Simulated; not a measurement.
Ba3Ac: a workflow

Method: LDA, scalar-relativistic; no spin polarisation; PAW, 600 eV, 8×8×8 k-mesh, Gaussian smearing of 0.05 eV. The datasets are the program's generated set soft_2.

The chain of runs began from a structure of the Materials Project database, expanded in volume; all values here are this work's own. Such entries can be computed or ordered models and not known phases.

The first cell:

```xyz
4
Lattice="-3.1143 3.1143 6.3604 3.1143 -3.1143 6.3604 3.1143 3.1143 -6.3604" Properties=species:S:1:pos:R:3 pbc="T T T"
Ac    0.0000    0.0000    0.0000
Ba    0.0000    3.1143    3.1802
Ba    3.1143    0.0000    3.1802
Ba    0.0000    0.0000    6.3604
```

The runs in order:

```tsv
run	level	k-mesh	kind	V (Å³/atom)	P (GPa)	E − E(final) (meV/atom)	gap on the mesh (eV)
1	LDA	4×4×4	fixed cell	61.69	-2.3	–	metal
2	LDA	4×4×4	shape and atoms relaxed, volume fixed	61.69	-2.3	–	metal
3	LDA	4×4×4	shape and atoms relaxed, volume fixed	60.73	-2.2	–	metal
4	LDA	4×4×4	shape and atoms relaxed, volume fixed	57.69	-1.9	–	metal
5	LDA	4×4×4	shape and atoms relaxed, volume fixed	54.81	-1.5	–	metal
6	LDA	4×4×4	shape and atoms relaxed, volume fixed	53.98	-1.4	–	metal
7	LDA	8×8×8	shape and atoms relaxed, volume fixed	53.98	-1.4	0.0	metal
```

At this volume the pressure is -1.4 GPa; it isn't quite the equilibrium of this level of theory.

The final structure (symmetry read at 0.01 Å). It takes space group I4/mmm (No. 139, tetragonal). Conventional cell: a = 6.000 Å, b = 6.000 Å, c = 11.994 Å, α = 90.00°, β = 90.00°, γ = 90.00°. Around Ac (site symmetry 4/mmm) lie 12 Ba at 4.24 Å. Ba (site symmetry -4m2) has 4 Ac at 4.24 Å and 8 Ba at 4.24 Å as nearest neighbours. Around Ba (site symmetry 4/mmm) lie 8 Ba at 4.24 Å and 4 Ac at 4.24 Å. (Shells end 15 % past the nearest neighbour.)

At the final geometry the gap, band path included, is zero (metallic). The runs in the table took roughly 11 core-minutes.

**Reading the result.**

With 51 valence electrons in the calculation's cell and no magnetic order, the bands, two electrons each, can't all be full or empty: band theory demands a metal.

Spin–orbit coupling, which matters for such heavy elements, is left out.
